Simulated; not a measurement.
The cell whose phonons are given is a generated cell of Sn: the first start was made by placing the elements on the sites of a structure type, and the end was not matched to a known phase here, so it may be hypothetical. Known forms of Sn include space group No. 141, 227.

Phonons of a relaxed structure of Sn by density-functional perturbation theory (low response-accuracy setting, no LO–TO term) at Γ and zone-boundary points with q components 0 or ½ of the primitive reciprocal vectors. Calculation: PBEsol (plane waves to 420 eV, PAW, scalar-relativistic). Γ-centred k-mesh 10×10×10, Fermi–Dirac smearing 0.05 eV. The values are rounded to 5 cm⁻¹; in metals and narrow-gap cells they move by 10 % and more with mesh and smearing.

```yaml
crystal:
  lattice:
    - [-3.99833, 3.99833, 2.31489]
    - [3.99833, -3.99833, 2.31489]
    - [3.99833, 3.99833, -2.31489]
  atoms:
    - { symbol: Sn, position: [0.17848, 0.17848, 0.35695] }
    - { symbol: Sn, position: [0.82152, 0.17848, 0.00000] }
    - { symbol: Sn, position: [0.17848, 0.82152, 0.00000] }
    - { symbol: Sn, position: [0.82152, 0.82152, 0.64305] }
```

Space group I4/mmm (No. 139), AFLOW prototype A_tI8_139_h (as in C).

Q: Is this structure dynamically stable at those wavevectors?

A: The softest mode is slightly imaginary, 8i cm⁻¹, within the 15i cm⁻¹ that we allow for numerical noise: the structure is at the edge of an instability, and these data cannot settle on which side. Other wavevectors were not sampled.

Q: Give the phonon wavenumbers.

A: 
```csv
q,wavenumbers (cm⁻¹; i marks imaginary)
Γ,"0 (×3), 35, 45, 150 (×4), 180 (×2), 195"
"N (½, 0, 0)","30, 35, 50, 55, 115, 120, 135, 155 (×2), 180 (×2), 190"
"X (½, ½, 0)","35, 40 (×3), 80, 100, 150, 160, 180 (×2), 185 (×2)"
"M (½, ½, ½)","10i, 25 (×2), 60, 105 (×2), 150, 155, 175, 185 (×2), 190"
```

No spin polarisation in the result.
